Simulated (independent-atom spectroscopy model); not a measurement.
Calculated for a thin film: kinematic factor at the mean atomic weight, Rutherford cross section in the laboratory frame with L'Ecuyer screening, area = atoms × cross section. Energy loss, isotope splitting and nuclear resonances are left out, resolution is ideal, and atoms about as light as the ion give no peak. Conditions: 2 MeV ⁴He ions, scattering angle 165°.

Q: Which composition gives this spectrum?

```tsv
energy (keV)	relative intensity
1529	3.9
1595	57.4
1828	100.0
```

In this model the signal per atom, relative to the largest, is 0.156 for the peak at 1529, 0.191 for the peak at 1595, 1.00 for the peak at 1828.

A. LuGaNi₂
B. LuGa₄Ni
C. LuGa₂Ni₃
D. Lu₄Ga₁₂Ni

A: D. Assignments: 1529 Ni, 1595 Ga, 1828 Lu. Intensity over signal per atom gives Ni 3.9/0.156 ≈ 25, Ga 57.4/0.191 ≈ 300, Lu 100.0/1.00 ≈ 100, in the ratio 1 : 12 : 4.
